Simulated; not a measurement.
An input:

Input:
```yaml
crystal:
  lattice:
    - [0.0, 1.8770044265, 1.8770044265]
    - [1.8770044265, 0.0, 1.8770044265]
    - [1.8770044265, 1.8770044265, 0.0]
  atoms:
    - { symbol: Rh, position: [0.0, 0.0, 0.0] }
kpoints:
  mp_grid: { grid: [19, 19, 19] }
basis: { xc_grid: 2 }
hamiltonian:
  xc: lda
  pseudopotentials: { paw: { folder: ./paw }, kind: paw }
scf:
  occupations: { method: gaussian, width: 0.1 }
relax:
  f_tol: 0.01
  max_steps: 60
  cell: { stress_tol: 0.015 }
output: { eigenvalues: true }
```

Question: How many symmetry operations and irreducible k-points will the run report?

Answer: 48 operations, 220 of 6859 k-points.

Question: With a cutoff of 420 eV, how many plane waves at Γ?

Answer: 259.

It took roughly 11 core-seconds on shared server cores.

Space group Fm-3m (fcc (Cu type)). The cell was relaxed with LDA under the symmetry of its start. No spin polarisation was allowed.

Potentials: the earlier of the program's two PAW sets. The files were generated under PBE; for other functionals the program regenerates the frozen cores, and for LDA and PBEsol the local potential too.

The program is a plane-wave DFT code.
